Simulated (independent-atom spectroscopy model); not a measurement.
# X-ray reflectivity of Bi₂Se₃ / SrTiO₃

Calculated: specular X-ray reflectivity by Parratt recursion with Névot-Croce roughness and Henke factors; no beam divergence or background; θ is the grazing angle of incidence, not 2θ. Photon energy 8047.8 eV; layers from the top.

```csv
layer,density (g/cm³),thickness (nm),roughness of its top (nm)
Bi₂Se₃,6.34,2.87,0.11
SrTiO₃,5.12,substrate,0.69
```

```csv
θ (°),log₁₀ R
0.1,-0.02
0.15,-0.03
0.2,-0.05
0.25,-0.08
0.3,-0.16
0.35,-0.84
0.4,-1.26
0.45,-1.54
0.5,-1.77
0.55,-1.96
0.6,-2.13
0.65,-2.28
0.7,-2.41
0.75,-2.54
0.8,-2.66
0.85,-2.77
0.9,-2.88
0.95,-2.98
1,-3.08
1.05,-3.17
1.1,-3.26
1.15,-3.35
1.2,-3.44
1.25,-3.52
1.3,-3.60
1.35,-3.67
1.4,-3.75
1.45,-3.81
1.5,-3.88
1.55,-3.94
1.6,-4.00
1.65,-4.06
1.7,-4.11
1.75,-4.16
1.8,-4.21
1.85,-4.26
1.9,-4.30
1.95,-4.35
2,-4.39
2.05,-4.44
```

The reflectivity stays below one half from 0.35° on. Away from its ends the grid shows no minima deeper than 0.02 in log₁₀ R, and log₁₀ R is -4.4 at 2.05°.
